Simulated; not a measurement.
AlPt (rock salt), relaxed with r²SCAN (plane waves, PAW): a = b = c = 5.095 Å, α = β = γ = 90.00°.

- ΔH_f (eV/atom): -0.62
- B₀ by P(V) fit (GPa): 147

### Question
The same phase is relaxed and computed with PBEsol in the same code. What are the cell and these values now?

### Answer
a = b = c = 5.0807 Å, α = β = γ = 90.00°.

* **ΔH_f (eV/atom)**: -0.56
* **B₀ by P(V) fit (GPa)**: 148

Typed or built starts, not in the databases checked: AlPt, rock salt. All cells were relaxed under the symmetry of their starts (and spin orders); stability against distortions was not tested throughout. Rows with no word on spin ran without spin polarisation. Scalar-relativistic: spin–orbit coupling is off unless named, which matters more the heavier the elements.

Potentials: the earlier of the program's two PAW sets. The files were generated under PBE; for other functionals the program regenerates the frozen cores, and for LDA and PBEsol the local potential too.

The program is a plane-wave DFT code.

Formation energies count from the lowest solids of the elements computed at the same level, not from gases.
